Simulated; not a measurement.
AlGaAs2:
```
CELL_PARAMETERS angstrom
      2.00599     1.15816     6.54973
     -2.00599     1.15816     6.54973
      0.00000    -2.31632     6.54973
ATOMIC_POSITIONS crystal
  Al 0.99971 0.99971 0.99971
  Ga 0.50020 0.50020 0.50020
  As 0.12487 0.12487 0.12487
  As 0.62524 0.62524 0.62524
```

Relaxed with r²SCAN.

### Question
Give charges and volumes of the independent atoms from Bader basins, the unnamed program at the r²SCAN level (PAW).

### Answer


| atom | Bader charge (e) | Bader volume (Å³) |
|---|---|---|
| Al1 | +2.08 | 7.4 |
| Ga2 | +0.77 | 16.6 |
| As3 | -1.10 | 31.3 |
| As4 | -1.76 | 36.0 |

Space group R3m. The first step of the workflow began from a Materials Project structure, measured or hypothetical; the Crystallography Open Database copy checked does not list it. With Al and Ga taken as one species the cell has the higher symmetry F-43m, so it may be an ordered model of a mixed-site phase. Its standing as an ambient phase is unchecked. The r²SCAN relaxation kept the symmetry of its start; its stability against distortions is not shown here.

Potentials: the later of the program's two PAW sets.
